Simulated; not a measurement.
NbP (NbAs type, space group I4_1md)

```yaml
crystal:
  lattice:
    - [-1.67354, 1.67354, 5.71338]
    - [1.67354, -1.67354, 5.71338]
    - [1.67354, 1.67354, -5.71338]
  atoms:
    - { symbol: Nb, position: [0.99928, 0.99928, 0.00000] }
    - { symbol: Nb, position: [0.74928, 0.24928, 0.50000] }
    - { symbol: P, position: [0.41672, 0.41672, 0.00000] }
    - { symbol: P, position: [0.16672, 0.66672, 0.50000] }
```

The volume is varied about the relaxed value V₀ at fixed cell shape. The atoms relax within the cell's symmetry.

Level of theory: PBE (plane waves to 420 eV, PAW, scalar-relativistic). k mesh 19×19×19 (Γ-centred), Fermi-Dirac smearing 0.05 eV. The energy includes the smearing's −TS. With the shape held, the modulus is that of even scaling; a crystal free to change shape is softer. At this level the bands of NbP touch or barely overlap. NbP is run without spin polarisation. The NbAs type is the known crystal structure of NbP, a Weyl semimetal. NbP was relaxed with its symmetry unable to fall. The zero of ΔE is the relaxed starting cell. The last digit holds for this mesh only.

```
V (Å³/atom)  ΔE (meV/atom)
-----------  -------------
15.042                38.1
15.202                25.9
15.362                16.3
15.522                 9.0
15.682                 3.9
15.842                 1.0
16.002                 0.0
16.162                 0.9
16.322                 3.7
16.482                 8.1
16.642                14.2
16.802                21.7
16.962                30.8
```

Q: What is the fitted pressure derivative B₀′?

A: 4.3.

Q: What bulk modulus at fixed cell shape B₀ follows from a third-order Birch-Murnaghan fit?

A: 190 GPa.

(A scan under strain: stresses follow from slopes of the energy per volume, elastic moduli from its curvatures.)
